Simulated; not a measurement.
A starting guess for ZrRh₃:

```yaml
crystal:
  lattice:
    - [-1.95834, 1.95834, 4.36209]
    - [1.95834, -1.95834, 4.36209]
    - [1.95834, 1.95834, -4.36209]
  atoms:
    - { symbol: Rh, position: [0.50000, 0.50000, 0.00000] }
    - { symbol: Rh, position: [0.75000, 0.25000, 0.50000] }
    - { symbol: Rh, position: [0.25000, 0.75000, 0.50000] }
    - { symbol: Zr, position: [0.00000, 0.00000, 0.00000] }
```

**Question.** What pressure does PBE (plane waves, PAW) find here?

**Answer.** -10.7 GPa.

**Question.** Cell and atoms are relaxed under the start's symmetry. What changes?

**Answer.** The volume shrinks by 6.6 % and the energy changes by -108 meV/atom; space group I4/mmm. Structure at the end of this first relaxation, on a 12×12×12 k-mesh:
```yaml
crystal:
  lattice:
    - [-1.99384, 1.99384, 3.92998]
    - [1.99384, -1.99384, 3.92998]
    - [1.99384, 1.99384, -3.92998]
  atoms:
    - { symbol: Rh, position: [0.50000, 0.50000, 0.00000] }
    - { symbol: Rh, position: [0.75000, 0.25000, 0.50000] }
    - { symbol: Rh, position: [0.25000, 0.75000, 0.50000] }
    - { symbol: Zr, position: [0.00000, 0.00000, 0.00000] }
```

A made-up cell: these elements were put on the sites of a structure type; neither database checked (COD, Materials Project) lists it. COD files the formula under space group No. 221. Its standing as an ambient phase is unchecked. Symmetry was held in the PBE relaxation; whether a distortion lowers the energy is not shown. No spin polarisation was allowed.

Potentials: the earlier of the program's two PAW sets.
